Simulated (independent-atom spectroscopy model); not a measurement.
Calculated: angle-resolved photoelectron peak ratio of a uniform film on a substrate, with effective attenuation lengths from TPP-2M inelastic mean free paths (nominal band gaps) corrected for elastic scattering by the single-scattering albedo, Dirac-Hartree-Slater cross sections, magic-angle geometry in the dipole approximation. Angles are from the surface normal. Film SrTiO₃ (4.65 g/cm³) on Al₂O₃ (3.95 g/cm³), photon energy 1486.7 eV, peaks Ti 2p3/2 (film) and Al 2s (substrate).

Attenuation lengths: 1.76 nm for the film peak in the film, 2.24 nm for the substrate peak in the film and 2.81 nm in the substrate.

Question: The model is R = R∞·[1 − exp(−d/(L_f cos θ))]/exp(−d/(L_s cos θ)), with L_f and L_s the lengths of the film and substrate peaks in the film, and R∞ = 1.384 the ratio of the two bulk signals. How thick is the film?

```
emission angle (°)  film/substrate ratio
                 0                  1.17
                10                  1.19
                20                  1.26
                30                  1.40
                40                  1.64
                45                  1.82
                50                  2.08
                55                  2.44
```

Answer: d = 1.2 nm. At normal emission 1 − exp(−d/L_f) = 0.493 and exp(−d/L_s) = 0.586, which gives R ≈ 1.17.
